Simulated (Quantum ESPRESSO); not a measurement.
**LaOF (R-3m) under strain**

```xyz
6
Lattice="2.0211 1.1669 6.7259 -2.0211 1.1669 6.7259 0.0000 -2.3338 6.7259" Properties=species:S:1:pos:R:3 pbc="T T T"
La     0.0000     0.0000    14.9684
La     0.0000     0.0000     5.2093
O      0.0000     0.0000    12.5652
O      0.0000     0.0000     7.6125
F      0.0000     0.0000    17.5678
F      0.0000     0.0000     2.6099
```
The cell was made here from a computed Materials Project entry: atoms relaxed in the unchanged cell (PBE without dispersion, pw.x of a modified build of Quantum ESPRESSO, symmetry kept). The parent is LaOF in R-3m; whether this form has been observed was not checked. Stability against distortions was not tested. The run has no spin polarisation.

The last row's change in full: strained by +2 % along the unique axis and by -1 % across it, atoms relaxed (PBE, pw.x of Quantum ESPRESSO); the other rows go along the same path.

Method: field gradients by PBE PAW (JTH datasets; density from pw.x of Quantum ESPRESSO, gradients reconstructed from it by a script), 30 Ha, k-mesh 7×7×7 through Γ. Values are those of the named site's first atom. Cores are frozen. Against all-electron runs on small test molecules, this scheme's |Vzz| missed by −2 to +6 % on O, −6 to +4 % (−29 % in KF) on F. La had no test against all-electron runs. Spin–orbit coupling is left out, a limit on La.

Unchanged cell: Vzz La (a.u.) = 0.136, Vzz O (a.u.) = -0.040, Vzz F (a.u.) = 0.078.

### Question
How do these values move along the path (axial strain (%): -2, +2)?

### Answer
```
axial strain (%)  Vzz La (a.u.)  Vzz O (a.u.)  Vzz F (a.u.)
----------------  -------------  ------------  ------------
-2                       -0.119        -0.067         0.064
0                         0.136        -0.040         0.078
+2                        0.386        -0.015         0.089
```

As single numbers, gradients under 0.02 a.u. lie near what cutoff and mesh leave (some 0.003 a.u. in our sweeps); these rows share cutoff and mesh counts, so their differences are steadier.
